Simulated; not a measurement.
Geometry optimisation: input, command and trajectory.

```yaml
crystal:
  lattice:
    - [-2.32865195, 2.32865195, 5.83524288]
    - [2.32865195, -2.32865195, 5.83524288]
    - [2.32865195, 2.32865195, -5.83524288]
  atoms:
    - { symbol: K, position: [0.0, 0.0, 0.0] }
    - { symbol: In, position: [0.75, 0.25, 0.5] }
    - { symbol: In, position: [0.25, 0.75, 0.5] }
    - { symbol: Ga, position: [0.39178275, 0.39178275, 0.0] }
    - { symbol: Ga, position: [0.60821725, 0.60821725, 0.0] }
basis:
  ecutwfc: 420
kpoints:
  mp_grid: { grid: [12, 12, 12] }
hamiltonian:
  xc: pbe
scf:
  occupations: { method: gaussian, width: 0.1 }
output:
  forces: true
  stress: true
  eigenvalues: true
  write_density: true
  write_potential: true
  elf: true
  volumetric_format: npy
relax:
  adjacent_minimum: "off"
  f_tol: 0.005
  max_steps: 80
  cell: { stress_tol: 0.05 }
```

```bash
dft run input.yaml --threads 1 --pin off --max-ram 2560MiB --backend cpu --events-out ev --progress --plain --runs-dir out
```

Level of theory: DFT PBE, scalar-relativistic, plane waves, PAW.

Of 5 frames 5 are shown, positions in Å and forces in eV/Å; the SCF threshold varies from step to step. Steps run on the plane waves of an earlier cell, with a Pulay correction in the pressure. The basis is chosen afresh for the last frame, the zero of the energies, and at times for earlier ones too; energy and pressure step there, also at an unchanged geometry.

```xyz
5
Lattice="-2.3287 2.3287 5.8352 2.3287 -2.3287 5.8352 2.3287 2.3287 -5.8352" Properties=species:S:1:pos:R:3:forces:R:3 pbc="T T T" step=1 free_energy_over_end_meV_per_atom=7.88 pressure_GPa=1.88
K     0.0000    0.0000    0.0000    0.0000    0.0000    0.0000
In    0.0000    2.3287    2.9176    0.0000    0.0000    0.0000
In    2.3287    0.0000    2.9176    0.0000    0.0000    0.0000
Ga    0.0000    0.0000    4.5723    0.0000    0.0000   -0.0109
Ga    0.0000    0.0000    7.0982    0.0000    0.0000    0.0109
5
Lattice="-2.3655 2.3655 5.9011 2.3655 -2.3655 5.9011 2.3655 2.3655 -5.9011" Properties=species:S:1:pos:R:3:forces:R:3 pbc="T T T" step=2 free_energy_over_end_meV_per_atom=0.79 pressure_GPa=0.36
K     0.0000    0.0000    0.0000    0.0000    0.0000    0.0000
In    0.0000    2.3655    2.9505    0.0000    0.0000    0.0000
In    2.3655    0.0000    2.9505    0.0000    0.0000    0.0000
Ga    0.0000    0.0000    4.6266    0.0000    0.0000   -0.1047
Ga    0.0000    0.0000    7.1755    0.0000    0.0000    0.1047
5
Lattice="-2.3759 2.3759 5.9174 2.3759 -2.3759 5.9174 2.3759 2.3759 -5.9174" Properties=species:S:1:pos:R:3:forces:R:3 pbc="T T T" step=3 free_energy_over_end_meV_per_atom=0.27 pressure_GPa=0.04
K     0.0000    0.0000    0.0000    0.0000    0.0000    0.0000
In    0.0000    2.3759    2.9587    0.0000    0.0000    0.0000
In    2.3759    0.0000    2.9587    0.0000    0.0000    0.0000
Ga    0.0000    0.0000    4.6251    0.0000    0.0000    0.0244
Ga    0.0000    0.0000    7.2097    0.0000    0.0000   -0.0244
5
Lattice="-2.3759 2.3759 5.9243 2.3759 -2.3759 5.9243 2.3759 2.3759 -5.9243" Properties=species:S:1:pos:R:3:forces:R:3 pbc="T T T" step=4 free_energy_over_end_meV_per_atom=0.26 pressure_GPa=0.00
K     0.0000    0.0000    0.0000    0.0000    0.0000    0.0000
In    0.0000    2.3759    2.9621    0.0000    0.0000    0.0000
In    2.3759    0.0000    2.9621    0.0000    0.0000    0.0000
Ga    0.0000    0.0000    4.6332    0.0000    0.0000    0.0003
Ga    0.0000    0.0000    7.2153    0.0000    0.0000   -0.0003
5
Lattice="-2.3759 2.3759 5.9243 2.3759 -2.3759 5.9243 2.3759 2.3759 -5.9243" Properties=species:S:1:pos:R:3:forces:R:3 pbc="T T T" step=5 free_energy_over_end_meV_per_atom=0.00 pressure_GPa=-0.01
K     0.0000    0.0000    0.0000    0.0000    0.0000    0.0000
In    0.0000    2.3759    2.9621    0.0000    0.0000    0.0000
In    2.3759    0.0000    2.9621    0.0000    0.0000    0.0000
Ga    0.0000    0.0000    4.6332    0.0000    0.0000    0.0003
Ga    0.0000    0.0000    7.2153    0.0000    0.0000   -0.0003
```

It took 2.9 min on 1 thread of Intel(R) Xeon(R) Platinum 8488C (Sapphire Rapids), with other jobs on the host, peak memory 0.93 GiB.